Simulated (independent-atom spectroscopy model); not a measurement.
ZrSbPd: ion backscattering

Material: ZrSbPd, density 9.223 g/cm³ (from a cell in the Crystallography Open Database). Calculated for a thin film: kinematic factor at the mean atomic weight, Rutherford cross section in the laboratory frame with L'Ecuyer screening, area = atoms × cross section. Energy loss, isotope splitting and nuclear resonances are left out, resolution is ideal, and atoms about as light as the ion give no peak.

Conditions: 2.3 MeV ⁴He ions, scattering angle 160°.

```
energy (keV)  assignment  relative intensity  kinematic factor  cross section (b/sr)
        1940          Zr                61.6            0.8434                  1.65
        1988          Pd                81.4            0.8642                  2.18
        2025          Sb               100.0            0.8802                  2.68
```

Question: How do the shares of the listed intensity compare with the atomic fractions?

Answer: Sb: 41.2 % of the intensity, 33.3 % of the atoms; Pd: 33.5 % of the intensity, 33.3 % of the atoms; Zr: 25.3 % of the intensity, 33.3 % of the atoms. The Rutherford cross section grows roughly as Z².
